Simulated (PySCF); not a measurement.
# What different calculations give for C3H9NSe (SMILES CC(C)[Se]N)

```csv
quantity,value,level,conditions
highest occupied level,-7.37 eV,"M06-2X/def2-TZVP, PySCF",[1]
highest occupied level,-5.03 eV,"PBE/def2-TZVP, PySCF",[1]
highest occupied level,-5.27 eV,"r2SCAN/def2-TZVP, PySCF",[2]
orbital gap,8.20 eV,"M06-2X/def2-TZVP, PySCF",[1]
orbital gap,4.16 eV,"PBE/def2-TZVP, PySCF",[1]
orbital gap,4.69 eV,"r2SCAN/def2-TZVP, PySCF",[2]
```

[1] gas phase, geometry PBE0-D3(BJ)/def2-SVP. [2] gas phase, geometry ωB97X-D3(BJ)/def2-SVP.

Read each number with its level of theory.
